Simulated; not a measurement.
With PBEsol in a plane-wave PAW code, NbSiO in the tetragonal phase (P4/nmm; Nb on 2c, Si on 2a, O on 2c) relaxes to a = 3.245 Å, c = 6.880 Å. Its formation energy from the elements is -111 kJ/mol of atoms, with no fitted shifts.

Electronic character: metallic (no gap). Gap from PBEsol with spin–orbit coupling: none (metallic). The magnetic state found is non-magnetic (starting moments vanished).

An equation-of-state fit gives a bulk modulus of 204 GPa. The highest mode at Γ lies at 571 cm⁻¹.

The start of the workflow was typed in or built on a structure type; neither database checked (COD, Materials Project) lists it. Whether it is the stable phase at ambient conditions was not checked. Symmetry was held in the PBEsol relaxation; its stability against distortions is not shown here. The workflow began spin-polarised and lost its moments. As this level gives no gap, phonon frequencies hold no LO–TO term and depend on the k-mesh and smearing (Fermi–Dirac, 0.1 eV here). The references are the lowest solids computed at this level, not always the standard phases (solids in place of the gases). Spin–orbit coupling is left out wherever it is not named.

Potentials: the later of the program's two PAW sets.
